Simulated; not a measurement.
## Polymorphs of RbVO₂

Computed with an electronic-structure code, DFT PBE, scalar-relativistic, plane waves, PAW. All cells share a 420 eV cutoff and Γ-centred k meshes spaced at most about 0.3 Å⁻¹ (about 0.25 or finer for metals, 2π included). Spin is collinear in cells that carry moments; the others ran without spin or lost their moments.

Energies over the elements count from the elements' standard structures at the same level (O₂ as a molecule), with no fitted energy shifts.

Temperature and zero-point effects are left out. Only the structures computed here compete, so a lower one can exist. In such compounds of V a zero gap at this level may well be an artefact, since no Hubbard U is applied. The magnetic state reached may not be the lowest.

Invented guesses were relaxed alike, and ends that match in structure, energy and magnetic state were merged. ΔE counts from the first row. Coordination counts O atoms around Rb and V (those within 1.25 times the shortest such distance or 1.15 times the sum of covalent radii). The ends were matched against large subsets of the Crystallography Open Database and the Materials Project, so a missing match doesn't prove that a structure is unreported.

```csv
#,reached from,type and space group,atoms,Å³/atom,coordination,ΔE (meV/atom),gap on mesh (eV),moments,in databases
1,random cell,P4/mmm (No. 123),4,16.9,"Rb 8, V 4",0,0.00,"parallel, 1.2 μB",no match
2,random cell,P4/mmm (No. 123),4,13.3,"Rb 2, V 8",730,0.00,none,no match
3,random cell,P6/mmm (No. 191),4,31.9,"Rb 2, V 2",787,0.00,"parallel, 1.1 μB",no match
```

The lowest: Space group P4/mmm (No. 123), tetragonal, a = 3.792 Å, c = 4.706 Å. Rb has 8 O at 3.02 Å and 8 V at 3.57 Å; V is surrounded by 4 O at 1.90 Å and 8 Rb at 3.57 Å; O has 2 V at 1.90 Å, 4 O at 2.68 Å and 4 Rb at 3.02 Å. Its energy over the elements is −1.75 eV/atom. A negative formation energy is needed for stability but isn't enough: competing phases decide. An observed structure of this formula, if there is one, may be missing.

```cif
data_structure
_symmetry_space_group_name_H-M 'P4/mmm'
_symmetry_Int_Tables_number 123
_cell_length_a 3.7919
_cell_length_b 3.7919
_cell_length_c 4.7061
_cell_angle_alpha 90.000
_cell_angle_beta 90.000
_cell_angle_gamma 90.000
_cell_volume 67.67
loop_
_atom_site_label
_atom_site_type_symbol
_atom_site_symmetry_multiplicity
_atom_site_Wyckoff_symbol
_atom_site_fract_x
_atom_site_fract_y
_atom_site_fract_z
_atom_site_occupancy
Rb1 Rb 1 a 0.00000 0.00000 0.00000 1
V1 V 1 d 0.50000 0.50000 0.50000 1
O1 O 2 e 0.00000 0.50000 0.50000 1
```

The second: Space group P4/mmm (No. 123), tetragonal, a = 2.687 Å, c = 7.383 Å. Around Rb lie 2 O at 2.57 Å and 4 Rb at 2.69 Å; around V lie 8 O at 2.21 Å and 4 V at 2.69 Å; around O lie 4 V at 2.21 Å, 1 O at 2.24 Å, 1 Rb at 2.57 Å and 4 O at 2.69 Å. Counting O atoms around Rb and V, the first has Rb 8, V 4 and the second has Rb 2, V 8. Cells relaxed within their symmetry can be saddle points. Some types were kept out of the candidates beforehand, so the set may lack a known form.
